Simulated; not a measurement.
**BAs and its competing phases**

Method: DFT PBE, scalar-relativistic, plane waves, PAW. All cells share a 420 eV cutoff and Γ-centred k meshes spaced at most about 0.3 Å⁻¹ (about 0.25 or finer for metals, 2π included). No spin polarisation.

Formation energies are uncorrected and refer to the elements' standard structures at the same level.

Temperature and zero-point effects are left out. The reference form of As is held partly by dispersion forces, which this level lacks.

The competitors are the elements and 2 reference phases of this chemical system (from databases or known types: B6As, BAs), relaxed at the same level; other known phases may be missing.

The candidate was reached from: 3-connected net, two elements alternating.

```
B As
1.0
     4.43060    0.00000    0.00000
     0.00000    4.43060    0.00000
     0.00000    0.00000   13.60904
B As
8 8
Direct
  0.35308 0.88001 0.94773
  0.38001 0.14692 0.19773
  0.14692 0.38001 0.80227
  0.88001 0.35308 0.05227
  0.64692 0.11999 0.44773
  0.61999 0.85308 0.69773
  0.85308 0.61999 0.30227
  0.11999 0.64692 0.55227
  0.03533 0.57148 0.93368
  0.07148 0.46467 0.18368
  0.46467 0.07148 0.81632
  0.57148 0.03533 0.06632
  0.96467 0.42852 0.43368
  0.92852 0.53533 0.68368
  0.53533 0.92852 0.31632
  0.42852 0.96467 0.56632
```

**Question.** Where does it stand against these competitors?

**Answer.** Not stable. Its formation energy is 0.627 eV/atom. The lowest competing mixture at this composition is this:

| phase | space group | source | share of atoms | ΔE_f (eV/atom) |
| --- | --- | --- | --- | --- |
| As | - | element | 0.4167 | -0.0005 |
| B6As | R-3m (No. 166) | Materials Project | 0.5833 | -0.174 |

The lowest database cell of As (-0.0005) lies slightly below the reference, hence the non-zero entry.

The mixture lies at -0.102 eV/atom, and the candidate lies 0.73 eV/atom above it. The candidate matches no cell in the subsets of the Crystallography Open Database and the Materials Project at hand. A phase this far over the hull is unlikely to be made. The Crystallography Open Database lists this formula in another space group (No. 216).
